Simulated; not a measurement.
ReO3 (ReO3 type, Pm-3m) at seven volumes, LDA in a plane-wave PAW code, scaled uniformly. One row is withheld.

| V (Å³/atom) | P (GPa) |
|---|---|
| 11.739 | 32.02 |
| 12.126 | ? |
| 12.513 | 8.95 |
| 12.900 | 0.00 |
| 13.287 | -7.58 |
| 13.674 | -13.98 |
| 14.061 | -19.39 |

Q: Fit the shown pressures and predict the withheld one.

A: P = (3/2)B₀(x^(7/2) − x^(5/2))[1 + (3/4)(B′ − 4)(x − 1)] with x = (V₀/V)^(2/3). Least squares on the six rows gives V₀ = 12.900 Å³/atom, B₀ = 274 GPa, B′ = 4.55. At V = 12.126, x = 1.0421 and P = 19.52 GPa. The run itself gave 19.53 GPa.

The LDA relaxation kept the symmetry of its start; of distortions, only those at the zone centre were tested. No spin polarisation was allowed. Scalar-relativistic: spin–orbit coupling is off unless named, which matters more the heavier the elements.

Potentials: the later of the program's two PAW sets.
